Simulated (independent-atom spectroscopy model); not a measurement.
## V₅Si₃: X-ray fluorescence

Material: V₅Si₃, density 5.325 g/cm³ (from a cell in the Crystallography Open Database). Calculated with the Sherman equation for a thick sample under monochromatic light: primary fluorescence only, ideal detector. Only a fixed set of main lines is modelled (Kα, Kβ; from Sc Lℓ, Lη, Lα, Lβ1-4,6,15, Lγ1-3; from Gd Mα and Mβ, which are rough), and Siegbahn partners within 80 eV are merged at their weighted mean. Lines under 1 keV or 0.3 % are left out.

Conditions: 20.216 keV photons, incidence 90°, take-off 30° from the surface.

```csv
energy (keV),assignment,relative intensity,depth (μm)
4.950,"V Kα1,2",100.0,6.6
5.427,"V Kβ1,3",16.8,8.4
```

The depth is the 1/e sampling depth of each line in this geometry.

No peak is listed for Si: its lines are not excited, lie outside the range or fall under the cut.
